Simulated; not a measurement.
Input file for the program:

Input:
```yaml
crystal:
  lattice:
    - [-2.8726638776, 2.8726638776, 5.0030703232]
    - [2.8726638776, -2.8726638776, 5.0030703232]
    - [2.8726638776, 2.8726638776, -5.0030703232]
  atoms:
    - { symbol: Y, position: [0.75, 0.25, 0.5] }
    - { symbol: Y, position: [0.0, 0.0, 0.0] }
    - { symbol: Pd, position: [0.875, 0.625, 0.25] }
    - { symbol: Pd, position: [0.375, 0.625, 0.25] }
    - { symbol: Pd, position: [0.375, 0.625, 0.75] }
    - { symbol: Pd, position: [0.375, 0.125, 0.75] }
    - { symbol: O, position: [0.3534855596, 0.3879886522, 0.3459488591] }
    - { symbol: O, position: [0.1379886522, 0.2920397931, 0.5345030926] }
    - { symbol: O, position: [0.0420397931, 0.0075367005, 0.6540511409] }
    - { symbol: O, position: [0.7575367005, 0.6034855596, 0.4654969074] }
    - { symbol: O, position: [0.3965144404, 0.8620113478, 0.1540511409] }
    - { symbol: O, position: [0.6120113478, 0.9579602069, 0.9654969074] }
    - { symbol: O, position: [0.7079602069, 0.2424632995, 0.8459488591] }
    - { symbol: O, position: [0.9924632995, 0.6465144404, 0.0345030926] }
kpoints:
  mp_grid: { grid: [10, 10, 10] }
  band_path:
    path:
      - [[0.0, 0.0, 0.0], [0.0, 0.0, 0.5], [0.25, 0.25, 0.25], [0.0, 0.5, 0.0], [0.0, 0.0, 0.0], [0.5, 0.5, -0.5], [0.3324207232, 0.6675792768, -0.3324207232]]  # Γ-X-P-N-Γ-M-S
      - [[-0.3324207232, 0.3324207232, 0.3324207232], [0.0, 0.0, 0.0]]  # S_0-Γ
      - [[0.0, 0.0, 0.5], [-0.1648414463, 0.1648414463, 0.5]]  # X-R
      - [[0.5, 0.5, -0.1648414463], [0.5, 0.5, -0.5]]  # G-M
    npoints: 7
hamiltonian:
  xc: r2scan
  pseudopotentials: { kind: paw }
scf:
  n_extra_bands: 28
  convergence: { dr2_threshold: 0.0000000001 }
  occupations: { method: gaussian, width: 0.05 }
checkpoint: { write: metal.run }
output:
  forces: true
  stress: true
  eigenvalues: true
  cutoff_correction: 700 eV
  dos:
    e_range: [-15.0, 12.0]
    de: 0.05
    nscf_kmesh: { grid: [15, 15, 15] }
    projected: { site_lists: { cell: [O, Pd, Y] } }
```

Output (shortened):

```
Pseudopotential: Y, paw, valence charge 11
Pseudopotential: Pd, paw, valence charge 18
Pseudopotential: O, paw, valence charge 6
Functional definition: r2SCAN
Crystal: 14 atoms, lattice volume = 165.145 Å³
Basis set: ecut = 500 eV, 4187 PW (Γ), exchange–correlation on 192×192×192 points (64 copies of the dense FFT grid, shifted against one another)
Bands: 99, of which v1, the nominal top of the filled ones, is band 71 counted from 1 (70 counted from 0)
Symmetry: 8 space group operations
Space group: I41/a (ITA 88), of the structure as read, at distance tolerance 5.5e-5 Å
k-points: 144 of 1000
SCF iter   1: F=—  HF=-40215.542173 eV  |F-HF|=—  |Δ(HF+E_count)|=         —  Δρ=2.66e-2  dr2=7.66e-1  dr2_τ=8.30e-1  ethr=1.77e-3  ⟨swp⟩=5.8  Hψ=53251  notcnv=0  defer=1386
preconditioner: auto → Resta (q_TF=auto, 2.660 Å⁻¹)
SCF iter   2: F=—  HF=-40215.677414 eV  |F-HF|=—  |Δ(HF+E_count)|=   1.35e-1  Δρ=1.30e-2  dr2=1.02e-1  dr2_τ=3.27e-2  ethr=5.40e-4  ⟨swp⟩=3.0  Hψ=23895  notcnv=0  defer=3312
SCF iter   3: F=—  HF=-40215.663500 eV  |F-HF|=—  |Δ(HF+E_count)|=   1.39e-2  Δρ=6.06e-3  dr2=3.05e-2  dr2_τ=2.17e-3  ethr=7.15e-5  ⟨swp⟩=3.0  Hψ=21054  notcnv=0  defer=3312
SCF iter   4: F=—  HF=-40215.658099 eV  |F-HF|=—  |Δ(HF+E_count)|=   5.40e-3  Δρ=1.20e-3  dr2=1.17e-3  dr2_τ=1.07e-4  ethr=2.15e-5  ⟨swp⟩=2.0  Hψ=16438  notcnv=0  defer=3312
SCF iter   5: F=—  HF=-40215.658264 eV  |F-HF|=—  |Δ(HF+E_count)|=   1.65e-4  Δρ=4.44e-4  dr2=3.35e-4  dr2_τ=2.67e-5  ethr=8.23e-7  ⟨swp⟩=2.0  Hψ=20998  notcnv=0  defer=3312
SCF iter   6: F=—  HF=-40215.658220 eV  |F-HF|=—  |Δ(HF+E_count)|=   4.41e-5  Δρ=1.46e-4  dr2=2.78e-5  dr2_τ=2.00e-6  ethr=2.36e-7  ⟨swp⟩=2.2  Hψ=15856  notcnv=0  defer=3312
SCF iter   7: F=—  HF=-40215.658214 eV  |F-HF|=—  |Δ(HF+E_count)|=   6.25e-6  Δρ=2.93e-5  dr2=9.12e-7  dr2_τ=1.22e-7  ethr=1.96e-8  ⟨swp⟩=2.0  Hψ=16785  notcnv=0  defer=3312
SCF iter   8: F=—  HF=-40215.658126 eV  |F-HF|=—  |Δ(HF+E_count)|=   8.75e-5  Δρ=4.76e-6  dr2=2.93e-8  dr2_τ=2.74e-9  ethr=6.43e-10  ⟨swp⟩=2.0  Hψ=17420  notcnv=0  defer=3312
SCF iter  10: F=-40215.658126 eV  HF=-40215.658126 eV  |F-HF|=1.46e-11  |Δ(HF+E_count)|=  2.91e-10  Δρ=1.17e-7  dr2=1.91e-11  dr2_τ=3.16e-12  ethr=1.00e-12  ⟨swp⟩=10.4  Hψ=67802  notcnv=0
SCF 1 converged in 10 iterations: F = -40215.658126 eV  dr2 = 1.91e-11
NSCF: frozen V_eff on 67 k-points
NSCF: frozen V_eff on 456 k-points
SCF converged after 10 iterations
Free energy (F): -40215.658126 eV
Harris-Foulkes:  -40215.658126 eV  (|F-HF|=1.46e-11)
Internal energy: -40215.656430 eV  (E = F + TS)
E sigma→0 (E₀):  -40215.657278 eV
Entropy (-TS):   -0.001696 eV (-0.121 meV/atom)
Estimated correction to a cutoff of 700 eV: -0.059941 eV
Fermi energy:    12.425238 eV
--- Per-component energies (eV) ---
  E_band       = -1142.544002
  E_kinetic    = 4064.350411
  E_local      = -12677.882228  (includes V_loc(G=0)·N_el)
  E_nonlocal   = 1347.470004
  E_hartree    = 4982.626852
  E_xc         = -1564.381011
  E_vxc        = -2216.601761  (∫ρ·V_xc dr)
  E_paw        = -22042.490105  (= ΣΔE_a)
  E_vpaw       = -1770.002783  (= ΣTr[D̂ρ^β])
  E_aug_tail   = 0.008632  (compensation charges beyond the density's cutoff)
  E_vtau       = 144.860061  (kinetic-family band-sum trace: ∫τ·v_τ [+ j·A + Jᵃ·Aᵃ] dr)
  E_ewald      = -14322.987205
  E_core_change = -2.371781  (= ΣΔE_core)
  E_smearing   = -0.001696  (= −TS)
  E_closure    = 0.000000  (closes the sum)
  Σ components = -40215.658126   (vs F -40215.658126, Δ=0.00e0)
  [band-id]    e_kinetic+e_local+e_nonlocal+2·e_hartree+e_vxc+e_vpaw+e_augmentation_tail+e_vtau = -1142.543960   (vs E_band -1142.544002, Δ=4.13e-5)
--- Forces (eV/Å), atoms counted from 1 ---
  atom   1  Y      0.00000000     0.00000000     0.00000000
  atom   2  Y      0.00000000     0.00000000     0.00000000
  atom   3  Pd     0.00000000     0.00000000     0.00000000
  atom   4  Pd     0.00000000     0.00000000     0.00000000
  atom   5  Pd     0.00000000     0.00000000     0.00000000
  atom   6  Pd     0.00000000     0.00000000     0.00000000
  atom   7  O      0.00036318     0.00006543     0.00002078
  atom   8  O     -0.00006543     0.00036318     0.00002078
  atom   9  O     -0.00036318    -0.00006543     0.00002078
  atom  10  O      0.00006543    -0.00036318     0.00002078
  atom  11  O     -0.00036318    -0.00006543    -0.00002078
  atom  12  O      0.00006543    -0.00036318    -0.00002078
  atom  13  O      0.00036318     0.00006543    -0.00002078
  atom  14  O     -0.00006543     0.00036318    -0.00002078
  max |Σ_I F_I| component: 6.07e-18 eV/Å
--- Stress (GPa, compression-positive) ---
       -0.007590       0.000000       0.000000
        0.000000      -0.007590       0.000000
        0.000000       0.000000       0.008597
  P = ⅓ Tr σ = -0.0022 GPa (-0.022 kbar)
--- Band table (eV; the first three rows and the last of 144) ---
  k-point 0: bands = ["-74.6481", "-74.6439", "-74.6359", "-74.6359", "-39.6734", "-39.6560", "-39.6539", "-39.6539", "-39.6313", "-39.5882", "-39.5882", "-39.5788", "-39.3057", "-39.3009", "-39.1963", "-39.1963", "-29.4898", "-29.4582", "-9.3561", "-9.3561", …
  k-point 1: bands = ["-74.6478", "-74.6437", "-74.6362", "-74.6361", "-39.6727", "-39.6554", "-39.6542", "-39.6535", "-39.6305", "-39.5894", "-39.5881", "-39.5792", "-39.3033", "-39.2985", "-39.1993", "-39.1990", "-29.4890", "-29.4590", "-9.3686", "-9.3545", …
  k-point 2: bands = ["-74.6469", "-74.6431", "-74.6370", "-74.6366", "-39.6705", "-39.6550", "-39.6538", "-39.6526", "-39.6282", "-39.5928", "-39.5878", "-39.5802", "-39.2964", "-39.2915", "-39.2078", "-39.2069", "-29.4867", "-29.4613", "-9.4056", "-9.3998", …
  k-point 143: bands = ["-74.6460", "-74.6460", "-74.6359", "-74.6359", "-39.6633", "-39.6633", "-39.6484", "-39.6484", "-39.6061", "-39.6061", "-39.5937", "-39.5937", "-39.3038", "-39.3038", "-39.1965", "-39.1965", "-29.4740", "-29.4740", "-9.5306", …
```

Cost: roughly 13 core-minutes on shared cores.

Space group I4_1/a. The workflow started from a Materials Project entry (that database holds measured and hypothetical structures alike); the Crystallography Open Database copy checked does not list it. Its standing as an ambient phase is unchecked. The cell was relaxed with r²SCAN under the symmetry of its start; whether a distortion lowers the energy is not shown. The run is not spin-polarised. Scalar-relativistic: spin–orbit coupling is off unless named, which matters more the heavier the elements.

Potentials: the later of the program's two PAW sets.

The program is a plane-wave DFT code.
